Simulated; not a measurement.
HfO2:
```
CELL_PARAMETERS angstrom
      0.00000     2.52190     2.52190
      2.52190     0.00000     2.52190
      2.52190     2.52190     0.00000
ATOMIC_POSITIONS crystal
  Hf 0.00000 0.00000 0.00000
  O  0.25000 0.25000 0.25000
  O  0.75000 0.75000 0.75000
```

Tensor components refer to the Cartesian frame of this cell.

Task: Give the high-frequency dielectric tensor and the Born effective charge tensors of the independent atoms from DFPT, the unnamed program at the PBEsol level (PAW).

Result: 
ε∞:
```
5.38  0.00  0.00
0.00  5.38  0.00
0.00  0.00  5.38
```
Z* of atom 1 (Hf), rows: field, columns: displacement, in e:
```
5.56  0.00  0.00
0.00  5.56  0.00
0.00  0.00  5.56
```
Z* of atom 2 (O), rows: field, columns: displacement, in e:
```
-2.78   0.00   0.00
 0.00  -2.78   0.00
 0.00   0.00  -2.78
```

Space group Fm-3m (fluorite). This is a known high-temperature phase of the composition, computed here at zero pressure and temperature. The PBEsol relaxation kept the symmetry of its start; its stability against distortions is not shown here. The run is not spin-polarised. Scalar-relativistic: spin–orbit coupling is off unless named, which matters more the heavier the elements.

Potentials: the later of the program's two PAW sets.
